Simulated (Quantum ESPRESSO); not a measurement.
Electric field gradients in LiHS

```
LiHS
1.0
    6.09541     0.00000     0.00000
    0.00000     2.80002     2.74375
    0.00000    -2.80002     2.74375
Li H S
2 2 2
Direct
  0.00000   0.50313   0.50313
  0.50000   0.50313   0.50313
  0.75000   0.98561   0.12999
  0.25000   0.12999   0.98561
  0.25000   0.47239   0.99975
  0.75000   0.99975   0.47239
```
The cell comes from the Materials Project (a computed structure). It is LiHS in Ama2; whether this form has been observed was not checked. Stability against distortions was not tested. Forces on the atoms reach 0.18 eV/Å at this level.

Computed: field gradients by PBE PAW (JTH datasets; density from pw.x of a modified build of Quantum ESPRESSO, gradients reconstructed from it by a script), 30 Ha, k-mesh 4×6×6 through Γ.

| site | site symmetry | Vzz (a.u.) | η_Q | ∣C_Q∣ (MHz) |
|---|---|---|---|---|
| Li (atoms 1, 2) | 2 | under 0.02 | – | under 0.19 (⁷Li) |
| H (atoms 3, 4) | m | 0.231 | 0.02 | 0.16 (²H) |
| S (atoms 5, 6) | m | 1.710 | 0.13 | 27.2 (³³S) |

Quadrupole moments taken as inputs (sizes, barn, from the tables of PySCF and pymatgen): ⁷Li 0.0401, ²H 0.00286, ³³S 0.0678.

Principal values are ordered |Vxx| ≤ |Vyy| ≤ |Vzz|, η = (Vxx − Vyy)/Vzz, and C_Q = eQVzz/h is given by its size. Cores are frozen. Against all-electron runs on small test molecules, this scheme's |Vzz| missed by −3 to +1 % on H, −3 % on S.
